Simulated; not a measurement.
AlInSb$_{2}$ (P-4m2), a vibration from a frozen displacement

All numbers below come from DFT PBEsol, scalar-relativistic, plane waves, PAW. Settings: plane waves to 420 eV, k-mesh 8×8×6 (Γ-centred), Gaussian smearing 0.03 eV. Spin–orbit coupling is left out, which matters for the heavy elements here. No spin polarisation. Energies are free energies at this smearing, counted from the undisturbed cell; pressure is positive in compression.

The undisturbed cell (as given, not relaxed at this level; it stands at -0.7 GPa, and it needn't be the usual structure):

```
Al In Sb
1.0
     4.50617    0.00000    0.00000
     0.00000    4.50617    0.00000
     0.00000    0.00000    6.34882
Al In Sb
1 1 2
Cartesian
  0.0000 0.0000 0.0000
  2.2531 2.2531 3.1744
  0.0000 2.2531 1.4816
  2.2531 0.0000 4.8672
```

Atom 2 (In) is moved by x along the Cartesian unit vector (0.577, 0.577, 0.577); the cell and all other atoms stay fixed. The cell's volume is 128.92 Å³; the moved atoms weigh 114.818 u together and the others 270.502 u. Some rows repeat others by symmetry and weren't run.

| x (Å) | ΔE (meV/cell) | total force on the moved atoms along the move (eV/Å) | pressure (GPa) |
| --- | --- | --- | --- |
| -0.2000 | 138.29 | 1.3988 | -0.3719 |
| -0.1750 | 105.59 | 1.2175 | -0.4563 |
| -0.1500 | 77.40 | 1.0387 | -0.5289 |
| -0.1250 | 53.64 | 0.8621 | -0.5900 |
| -0.1000 | 34.27 | 0.6875 | -0.6397 |
| -0.0750 | 19.25 | 0.5143 | -0.6781 |
| -0.0500 | 8.55 | 0.3423 | -0.7055 |
| -0.0250 | 2.14 | 0.1709 | -0.7219 |
| 0.0000 | 0.00 | 0.0000 | -0.7273 |
| 0.0250 | 2.14 | -0.1709 | -0.7219 |
| 0.0500 | 8.55 | -0.3423 | -0.7055 |
| 0.0750 | 19.25 | -0.5143 | -0.6781 |
| 0.1000 | 34.27 | -0.6875 | -0.6397 |
| 0.1250 | 53.64 | -0.8621 | -0.5900 |
| 0.1500 | 77.40 | -1.0387 | -0.5289 |
| 0.1750 | 105.59 | -1.2175 | -0.4563 |
| 0.2000 | 138.29 | -1.3988 | -0.3719 |

**Question.** What frequency belongs to this motion?

**Answer.** The force constant is k = −dF/dx = 6.836 eV/Å², from the parabola through x = -0.0250, 0 and 0.0250. In every cell the moved atoms swing against the rest, so the mass is μ = m₁m₂/(m₁ + m₂) = 80.604 u, and ν̃ = 521.5 cm⁻¹ × √(|k|/μ) = 152 cm⁻¹. The pattern needn't be a normal mode: ν̃² is then a weighted mean of the squared nonzero frequencies at the zone centre of this cell, taken without macroscopic field, so it lies between the lowest and the highest of them.

**Question.** How far does the harmonic law reach?

**Answer.** At x = -0.200 Å, kx²/2 = 136.72 meV against the computed 138.29 meV (+1.2 %): the well is still close to harmonic there.

**Question.** The pressure changes with x². What does that say about the frequency under compression?

**Answer.** With E = k(V)x²/2, k ∝ V^(−2γ) and x scaling with the cell as V^(1/3), P − P0 = −∂E/∂V = (2γ − 2/3) ΔE/V. At x = 0.0500 Å, V(P − P0) = 128.92 × 0.02183 / 160.2 eV = 17.57 meV and ΔE = 8.55 meV, so γ = 1/3 + V(P − P0)/(2ΔE) = 1.36. This is the Grüneisen parameter of the motion under uniform scaling of the cell: shrinking the cell evenly by 1 % in volume raises the frequency by about 1.36 %.

Cost: 9 of the runs behind this (PBEsol single point; inputs of 4 atoms) took 10 to 15 s of wall time each (median 11 s), on 2 threads of AMD EPYC 9R45 (Zen 5) or Arm Neoverse V1. Launch command: `dft run input.yaml --threads 2 --pin off --max-ram 5120MiB --backend cpu --events-out ev --progress --plain --runs-dir out`. The hosts were shared, and the program was a development build.
